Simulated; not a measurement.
SrTiO₂F:
```yaml
crystal:
  lattice:
    - [3.96589, 0.00000, 0.00000]
    - [0.00000, 3.96589, 0.00000]
    - [0.00000, 0.00000, 8.07517]
  atoms:
    - { symbol: Sr, position: [0.00000, 0.00000, 0.75000] }
    - { symbol: Ti, position: [0.50000, 0.50000, 0.00000] }
    - { symbol: O, position: [0.50000, 0.00000, 0.00000] }
    - { symbol: O, position: [0.00000, 0.50000, 0.00000] }
    - { symbol: F, position: [0.50000, 0.50000, 0.75000] }
    - { symbol: Sr, position: [0.00000, 0.00000, 0.25000] }
    - { symbol: Ti, position: [0.50000, 0.50000, 0.50000] }
    - { symbol: O, position: [0.50000, 0.00000, 0.50000] }
    - { symbol: O, position: [0.00000, 0.50000, 0.50000] }
    - { symbol: F, position: [0.50000, 0.50000, 0.25000] }
```
The run is spin-polarised; directions of the spins, atom by atom: 0 ↑ 0 0 0 0 ↓ 0 0 0.

Relaxed with r²SCAN.

### Question
Map the valence electron density (e/Å³), cut off at 5 on the plane through (0.500, 0.500, 0.000) spanned by u = [1, 0, 0] and v = [0, 0, 1] in lattice vectors, from the unnamed program at the r²SCAN level (PAW).

### Answer
x is the fraction of u, y of v (the angle between them is 90°; rows are the nearest grid lines); atoms in the plane: Ti at (0.00, 0.00), O at (0.50, 0.00), F at (0.00, 0.75), Ti at (0.00, 0.50), O at (0.50, 0.50), F at (0.00, 0.25).
```
|999621149999941126999|
|998310124787421013899|
|653100012333210001356|
|000000000000000000000|
|432100000000000001234|
|999310000000000013999|
|999410000000000014999|
|995200000000000002599|
|110000000000000000011|
|111000000111000000111|
|653100012333210001356|
|999511137999731115999|
|999511137999731115999|
|653100012333210001356|
|111000000111000000111|
|110000000000000000011|
|995200000000000002599|
|999410000000000014999|
|999310000000000013999|
|432100000000000001234|
|000000000000000000000|
|653100012333210001356|
|998310124787421013899|
|999621149999941126999|
```
Scale: ten equal steps from 0.028 (start of '0') to 5.00 (end of '9'), in the order '0123456789'; x runs from 0.000 to 1.00, y from 0.000 (bottom) to 1.00 (top).

The density is the valence pseudo-density with augmentation charge, so density and ELF within about 1 Å of a nucleus are not all-electron values.

Space group P4/mmm. The start of the workflow was typed in or built on a structure type; neither database checked (COD, Materials Project) lists it. Whether it is the stable phase at ambient conditions was not checked. The cell was relaxed with r²SCAN under the symmetry of its start, as lowered by the spin order; its stability against distortions is not shown here. Spin order of the final state: antiferromagnetic, chosen from 3 collinear starts compared on coarse meshes (ties went to the first, and starts can fall back to one state), not a proven ground state. Other orbital occupations within this spin state were not tried. No Hubbard U is applied.

Potentials: the earlier of the program's two PAW sets. The files were generated under PBE; for other functionals the program regenerates the frozen cores, and for LDA and PBEsol the local potential too.
